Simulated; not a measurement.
One crystal and one scan (energy over volume and axial ratio) at two levels, PBE-D3(BJ) (plane waves to 420 eV, PAW, scalar-relativistic) and r2SCAN+rVV10 (plane waves to 500 eV, PAW, scalar-relativistic), each from its own relaxed cell and on its own mesh. The cell shown is that of PBE-D3(BJ).

TaS$_{2}$ (CdI2 type)

```
TaS2
1.0
    3.32882     0.00000     0.00000
   -1.66441     2.88285     0.00000
    0.00000     0.00000     5.78549
Ta S
1 2
Cartesian
  0.00000   0.00000   0.00000
  0.00000   1.92190   1.54475
  1.66441   0.96095   4.24074
```

The relaxed cell is deformed in two ways at once: its volume V is scaled, and at that volume it is stretched along z (the c axis of the conventional cell) so that c/a changes. Fractional atomic positions are held.

E stands for the smeared free energy. Spin-orbit coupling is left out, though Ta is heavy. TaS2 is run without spin polarisation. TaS2 was relaxed with its symmetry unable to fall. As the atoms are clamped, bonds stretch with the cell, which overstates energies and stresses. With partly filled bands, the response to shear is sensitive to the k mesh, so small differences along c/a are uncertain. Percentages come from the unrounded values. Both scans cover V/V₀ from 0.960 to 1.040 and (c/a)/(c/a)₀ from 0.960 to 1.040.

```csv
quantity,PBE-D3(BJ),r2SCAN+rVV10,PBE-D3(BJ) − r2SCAN+rVV10
Lattice constant a (Å),3.329,3.366,-0.037 (-1.1 %)
Lattice constant c (Å),5.785,5.954,-0.169 (-2.8 %)
Relaxed volume (Å³/atom),18.51,19.48,-0.97 (-5.0 %)
"Modulus against c/a change at fixed volume, (3/4V)·∂²E/∂(ln c/a)² (fit, atoms clamped) (GPa)",62,58,+4 (+6 %)
```

PBE-D3(BJ) gives the higher value for: modulus against c/a change at fixed volume. PBE-D3(BJ) gives the lower value for: lattice constant a; lattice constant c; relaxed volume. Neither level is exact: the differences show how much the result hangs on the functional.

(A scan under strain: stresses follow from slopes of the energy per volume, elastic moduli from its curvatures.)
